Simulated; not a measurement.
The computed numbers are results of PBEsol, scalar-relativistic (collinear spin) in a plane-wave PAW code at 600 eV, 10×10×8 k-mesh, Gaussian smearing of 0.05 eV; PAW files: the program's generated set soft_2.

A compound XFeSi has these computed properties.

* Space group: P-6m2 (No. 187)
* Conventional cell: a = 4.035 Å, b = 4.035 Å, c = 4.528 Å, α = 90.00°, β = 90.00°, γ = 120.00°
* Volume: 21.28 Å³/atom
* Band gap: zero (metallic)
* Density of states at the Fermi level: 0.75 states/(eV·atom)
* Magnetic state: ferromagnetic (the only order tried)
* Site spin moments: Fe 0.99 μB
* Spin moment of the cell: 0.96 μB
* f electrons (orthogonalised atomic orbitals): X 0.52
* Formation energy from the elements (0 K, uncorrected): -0.28 eV/atom

Sites: X on 1a, Fe on 1f, Si on 1d.

**Question.** Which element is X?
A. Ra
B. Ac
C. Th
D. Fr

**Answer.** B. X is Ac, so the compound is AcFeSi.

The cell came from substitution into a structure type; whether the compound takes it is for experiment to say.

Spin–orbit coupling, which matters for such heavy elements, is left out. The run wasn't fully tested for a lower electronic state. Site moments are of spin, integrated over atomic spheres. Only parallel moments were tried, so the real magnetic order may be another.
